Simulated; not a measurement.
Data:

hypothetical BAs (rock salt)

```xyz
2
Lattice="0.0000 2.3068 2.3068 2.3068 0.0000 2.3068 2.3068 2.3068 0.0000" Properties=species:S:1:pos:R:3 pbc="T T T"
As     0.0000     0.0000     0.0000
B      2.3068     2.3068     2.3068
```

Equation-of-state scan: isotropic scaling of the cell above, V₀ being its volume. Symmetry pins the atoms to their sites.

Method: PBE (plane waves to 420 eV, PAW, scalar-relativistic). k mesh 17×17×17 (Γ-centred), Fermi-Dirac smearing 0.05 eV. E stands for the smeared free energy. Stress and pressure are positive under compression. BAs was placed on the rocksalt prototype; in this space group it isn't among the measured cells at hand, so it is a hypothetical phase, unless it forms under other conditions; the measured ambient cells at hand have space group No. 216. BAs was relaxed with its symmetry unable to fall. ΔE is measured from the relaxed starting cell.

The scan covers V/V₀ from 0.940 to 1.060 in 13 points.

Q: What bulk modulus B₀ follows from a third-order Birch-Murnaghan fit?

A: 129 GPa.

Q: What is the fitted pressure derivative B₀′?

A: 4.3.

(Under strain, the slope of the energy per volume gives the stress and its curvature an elastic modulus.)
